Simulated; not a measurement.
GaCuBr4:
Space group P-42c (No. 112); a = 5.464 Å, b = 5.464 Å, c = 10.488 Å, α = 90.00°, β = 90.00°, γ = 90.00°

```json
[
 {"atom": "Ga", "site": "2d", "symmetry": "222.", "x": "0.0000", "y": "0.5000", "z": "0.2500"},
 {"atom": "Cu", "site": "2e", "symmetry": "-4..", "x": "0.0000", "y": "0.0000", "z": "0.0000"},
 {"atom": "Br", "site": "8n", "symmetry": "1", "x": "0.2566", "y": "0.2588", "z": "0.1233"}
]
```

Relaxed at zero pressure with LDA in a plane-wave PAW code.

Question: The volume is raised by 3 % and shape and atoms relax at that volume. What pressure results, and how do the axes share the change?

Answer: -0.5 GPa; a 1.5 %, b 1.5 %, c -0.1 %; the energy rises by 1 meV/atom.

Question: The gap sampled on the k-mesh is 1.66 eV before. And after?

Answer: 1.66 eV.

Question: Give the new structure.

Answer: 
Space group P-42c (No. 112); a = b = 5.547 Å, c = 10.480 Å, α = β = γ = 90.00°

| atom | site | symmetry | x | y | z |
|---|---|---|---|---|---|
| Ga | 2d | 222. | 0.0000 | 0.5000 | 0.2500 |
| Cu | 2e | -4.. | 0.0000 | 0.0000 | 0.0000 |
| Br | 8n | 1 | 0.2507 | 0.2603 | 0.1228 |

The phase is kept; no other phase was compared at this pressure.

The workflow started from a Materials Project entry (that database holds measured and hypothetical structures alike); the Crystallography Open Database copy checked does not list it. Whether it is the stable phase at ambient conditions was not checked. The cell was relaxed with LDA under the symmetry of its start; phonons on a q-mesh show no instability. No spin polarisation was allowed. Scalar-relativistic: spin–orbit coupling is off unless named, which matters more the heavier the elements.

Potentials: the later of the program's two PAW sets.
